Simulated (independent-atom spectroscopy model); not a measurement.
Model calculation of the angle-resolved photoelectron peak ratio of a uniform film on a substrate, with effective attenuation lengths from TPP-2M inelastic mean free paths (nominal band gaps) corrected for elastic scattering by the single-scattering albedo, Dirac-Hartree-Slater cross sections, magic-angle geometry in the dipole approximation. Angles are from the surface normal. Film AlN (2.88 g/cm³) on Si (2.33 g/cm³), photon energy 1253.6 eV, peaks N 1s (film) and Si 2s (substrate).

Attenuation lengths: 1.91 nm for the film peak in the film, 2.38 nm for the substrate peak in the film and 2.33 nm in the substrate.

Q: The model is R = R∞·[1 − exp(−d/(L_f cos θ))]/exp(−d/(L_s cos θ)), with L_f and L_s the lengths of the film and substrate peaks in the film, and R∞ = 1.439 the ratio of the two bulk signals. How thick is the film?

| emission angle (°) | film/substrate ratio |
| --- | --- |
| 0 | 76.9 |
| 10 | 81.8 |
| 20 | 99.5 |
| 30 | 143 |
| 40 | 261 |

A: d = 9.5 nm. At normal emission 1 − exp(−d/L_f) = 0.993 and exp(−d/L_s) = 0.0186, which gives R ≈ 76.9.
